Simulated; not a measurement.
Data:

MgS:
```xyz
2
Lattice="0.0000 2.6149 2.6149 2.6149 0.0000 2.6149 2.6149 2.6149 0.0000" Properties=species:S:1:pos:R:3 pbc="T T T"
Mg     2.6149     2.6149     2.6149
S      0.0000     0.0000     0.0000
```

This is the PBE-relaxed structure.

### Question
All from PBE (plane waves, PAW), unless another level is named. Estimate the static dielectric constant ε0 (ions relaxed, cell fixed)?

### Answer
16.4.

### Question
Predict the Bader charges.

### Answer
Mg +1.67, S -1.67 e.

### Question
Predict the electronic dielectric constant ε∞ (DFPT).

### Answer
5.41.

### Question
Give the Born charges (a third of the trace).

### Answer
Mg +2.35, S -2.35 e.

Space group Fm-3m (rock salt). Phonons on a q-mesh show no instability.

Potentials: the later of the program's two PAW sets.
